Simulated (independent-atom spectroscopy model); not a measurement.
**Ion backscattering of Ti₄Pb₂O₉F₂**

Material: Ti₄Pb₂O₉F₂, density 5.956 g/cm³ (from a DFT-relaxed cell). Calculated for a thin film: kinematic factor at the mean atomic weight, Rutherford cross section in the laboratory frame with L'Ecuyer screening, area = atoms × cross section. Energy loss, isotope splitting and nuclear resonances are left out, resolution is ideal, and atoms about as light as the ion give no peak.

Conditions: 2 MeV ⁷Li ions, scattering angle 165°.

```
energy (keV)  assignment  relative intensity  kinematic factor  cross section (b/sr)
         314           O                 2.9            0.1570                 0.127
         435           F                0.93            0.2176                 0.184
        1119          Ti                14.1            0.5596                  1.39
        1751          Pb               100.0            0.8753                  19.7
```

**Question.** How do the shares of the listed intensity compare with the atomic fractions?

**Answer.** Pb: 84.8 % of the intensity, 11.8 % of the atoms; Ti: 12.0 % of the intensity, 23.5 % of the atoms; O: 2.5 % of the intensity, 52.9 % of the atoms; F: 0.8 % of the intensity, 11.8 % of the atoms. The Rutherford cross section grows roughly as Z².
